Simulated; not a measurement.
ZrAs$_{4}$Ge$_{2}$:
```yaml
crystal:
  lattice:
    - [3.82683, 0.00000, 0.00000]
    - [-1.91342, 3.31413, 0.00000]
    - [0.00000, 0.00000, 46.00000]
  atoms:
    - { symbol: As, position: [0.33333, 0.66667, 0.39111] }
    - { symbol: Ge, position: [0.66667, 0.33333, 0.41464] }
    - { symbol: As, position: [0.66667, 0.33333, 0.46641] }
    - { symbol: Zr, position: [0.00000, 0.00000, 0.50000] }
    - { symbol: As, position: [0.33333, 0.66667, 0.53359] }
    - { symbol: Ge, position: [0.33333, 0.66667, 0.58536] }
    - { symbol: As, position: [0.66667, 0.33333, 0.60889] }
```
Free-standing layer in the xy plane with vacuum along z and no interaction between images.

Relaxed with r²SCAN+D4. Special points in fractions of this cell's reciprocal vectors: Γ (0.000, 0.000, 0.000); M (0.500, 0.000, 0.000); K (0.333, 0.333, 0.000).

### Question
List the band energies nearest the Fermi level at these points for r²SCAN+D4 with spin–orbit coupling in a plane-wave PAW code.

### Answer
In eV from the Fermi level; about four levels below and three above (degenerate sets whole), none deeper than 8.9 eV; points with the same levels are listed once.

```tsv
k	below	above
Γ	-1.36 -1.36 -1.24 -1.24	0.33 0.33 0.62 0.62
M	-0.51 -0.51 -0.25 -0.25	0.95 0.95 1.29 1.29
K	-1.95 -1.95 -1.75 -1.75	1.19 1.19 1.28 1.28
```

Space group P-3m1 (MA2Z4 (octahedral core, outer Z over the far inner Z)-type). The layer was typed in or built on a layer type; whether it exists free-standing was not checked. The r²SCAN+D4 relaxation kept the symmetry of its start; whether a distortion lowers the energy is not shown. The run is not spin-polarised. It gives a metal: bands reach the Fermi level away from the points listed, so the table's levels don't show a band gap.

Potentials: the later of the program's two PAW sets.
